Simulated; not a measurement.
## Stress against strain in LaTl₃

```xyz
4
Lattice="4.7990 0.0000 0.0000 0.0000 4.7990 0.0000 0.0000 0.0000 4.7990" Properties=species:S:1:pos:R:3 pbc="T T T"
La    0.0000    0.0000    0.0000
Tl    0.0000    2.3995    2.3995
Tl    2.3995    0.0000    2.3995
Tl    2.3995    2.3995    0.0000
```

Atoms are numbered in the order listed.

Conventional cell: a = 4.799 Å, b = 4.799 Å, c = 4.799 Å, α = 90.00°, β = 90.00°, γ = 90.00°. La (atom 1) is surrounded by 12 Tl at 3.39 Å. Tl (atom 2) is surrounded by 4 La at 3.39 Å and 8 Tl at 3.39 Å.

The cell is COD entry 1538104, as deposited and not checked against the literature; nothing was relaxed.

Spin–orbit coupling is left out, though it moves levels of the heavy atoms by tenths of an eV or more.

Method: DFT, PBEsol, all-electron LAPW, scalar-relativistic.

Sampling and basis: a Γ-centred 8×8×8 k mesh, Fermi–Dirac smearing of 0.05 eV, basis error target 1 meV/atom, no spin polarisation.

The strain is applied along the Cartesian axes of the cell as listed (γ is the engineering shear, twice εxy = εyz = εzx). Fractional coordinates are held (clamped ions).

σ is the change of stress from the unstrained cell, whose pressure is -0.15 GPa (positive in compression); in σ tension is positive, so slopes are stress–strain coefficients at that pressure. In a metal the k mesh adds noise.

Only quantities that a quadratic follows smoothly over the whole series are listed; rougher ones are left out.

```csv
γ,σxy (GPa)
-0.0200,-0.63
-0.0100,-0.32
0.0000,0.00
0.0200,0.66
```

Question: Fit the series and read off the stiffness at zero strain.

Answer: Least-squares fits y = p0 + p1 x + p2 x² to the rows give σxy (GPa): p1 = 32.3, p2 = 39. So C44 (clamped ions) = 32 GPa.

Question: One run, at γ = 0.0100, is withheld. Predict its row.

Answer: The fits give 0.33; the run gave 0.33.

Timing: 5 timed runs behind this (inputs of 4 atoms) needed 2.2 to 2.3 min of wall time each (median 2.3 min), on one thread of Arm Neoverse V2. Launch command: `dft run input.yaml --threads 1 --pin off --max-ram 4096MiB --backend cpu --events-out ev --progress --plain --runs-dir out`. The hosts were shared, and the program was a development build.
